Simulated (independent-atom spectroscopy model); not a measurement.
Li₂Ag₃F₆: electron-excited X-ray lines

Material: Li₂Ag₃F₆, density 5.24 g/cm³ (from a DFT-relaxed cell). Calculated thin-foil intensities (RBEB ionisation, xraylib yields and rates) for an ideal detector. Only a fixed set of main lines is modelled (Kα, Kβ; from Sc Lℓ, Lη, Lα, Lβ1-4,6,15, Lγ1-3; from Gd Mα and Mβ, which are rough), and Siegbahn partners within 80 eV are merged at their weighted mean. Lines under 0.5 % are left out.

Conditions: 200 keV beam, spectrum up to 40 keV.

| energy (keV) | assignment | relative intensity |
| --- | --- | --- |
| 0.677 | F Kα1,2 | 100.0 |
| 2.634 | Ag Lℓ | 3.3 |
| 2.806 | Ag Lη | 0.99 |
| 2.984 | Ag Lα1,2 | 88.2 |
| 3.151 | Ag Lβ1 | 33.5 |
| 3.223 | Ag Lβ3,4 | 8.3 |
| 3.256 | Ag Lβ6 | 0.63 |
| 3.348 | Ag Lβ2,15 | 8.1 |
| 3.520 | Ag Lγ1 | 3.1 |
| 3.747 | Ag Lγ2,3 | 1.5 |
| 21.990 | Ag Kα2 | 10.4 |
| 22.163 | Ag Kα1 | 19.6 |
| 24.932 | Ag Kβ1,3 | 5.3 |
| 25.456 | Ag Kβ2 | 0.91 |

Q: How do the shares of the listed intensity compare with the atomic fractions?

A: Ag: 64.8 % of the intensity, 27.3 % of the atoms; F: 35.2 % of the intensity, 54.5 % of the atoms. Ionisation cross sections and fluorescence yields differ from line to line. No peak is listed for Li (not excited, outside the range or under the cut).
